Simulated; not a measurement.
YSi2Pd2:
```yaml
crystal:
  lattice:
    - [-2.07657, 2.07657, 4.99112]
    - [2.07657, -2.07657, 4.99112]
    - [2.07657, 2.07657, -4.99112]
  atoms:
    - { symbol: Y, position: [0.00000, 0.00000, 0.00000] }
    - { symbol: Pd, position: [0.75000, 0.25000, 0.50000] }
    - { symbol: Pd, position: [0.25000, 0.75000, 0.50000] }
    - { symbol: Si, position: [0.38322, 0.38322, 0.00000] }
    - { symbol: Si, position: [0.61678, 0.61678, 0.00000] }
```

Relaxed with DFT-PBE with PAW potentials. Indices refer to the conventional cell of I4/mmm, a = b = 4.1531 Å, c = 9.9822 Å, α = β = γ = 90.00°.

Problem. Simulate the powder diffraction pattern (neutron, λ = 1.5401 Å; lines above 1 %) up to 2θ = 90°.

Solution. Simulated powder pattern, neutron, λ = 1.5401 Å (kinematic, ideal powder, no thermal factors, coherent scattering alone; the 30 strongest lines at most, above 1 %, up to 2θ = 90°):

| 2θ (°) | d (Å) | I/Imax (%) | hkl |
|---|---|---|---|
| 17.75 | 4.991 | 2.3 | (002) |
| 23.17 | 3.835 | 1.3 | (101) |
| 30.40 | 2.937 | 2.8 | (110) |
| 34.50 | 2.597 | 40 | (103) |
| 35.42 | 2.531 | 100 | (112) |
| 35.95 | 2.496 | 7.6 | (004) |
| 43.53 | 2.077 | 64 | (200) |
| 47.36 | 1.917 | 1.5 | (202) |
| 47.77 | 1.902 | 21 | (114) |
| 50.68 | 1.799 | 28 | (105) |
| 55.14 | 1.664 | 1.2 | (006) |
| 56.69 | 1.622 | 34 | (213) |
| 57.69 | 1.596 | 14 | (204) |
| 63.26 | 1.468 | 35 | (220) |
| 64.28 | 1.448 | 26 | (116) |
| 68.98 | 1.360 | 36 | (215) |
| 69.63 | 1.349 | 1.5 | (107) |
| 71.79 | 1.313 | 1.4 | (310) |
| 72.75 | 1.298 | 3.3 | (206) |
| 74.09 | 1.278 | 12 | (303) |
| 74.64 | 1.270 | 60 | (312) |
| 74.96 | 1.266 | 9.4 | (224) |
| 76.21 | 1.248 | 13 | (008) |
| 82.99 | 1.162 | 19 | (314) |
| 85.20 | 1.138 | 14 | (305) |
| 85.81 | 1.131 | 2.3 | (217) |
| 88.77 | 1.101 | 2.6 | (226) |

The workflow started from an entry of the Crystallography Open Database (COD). Its standing as an ambient phase is unchecked. Symmetry was held in the PBE relaxation; whether a distortion lowers the energy is not shown. The run is not spin-polarised.

Potentials: the later of the program's two PAW sets.
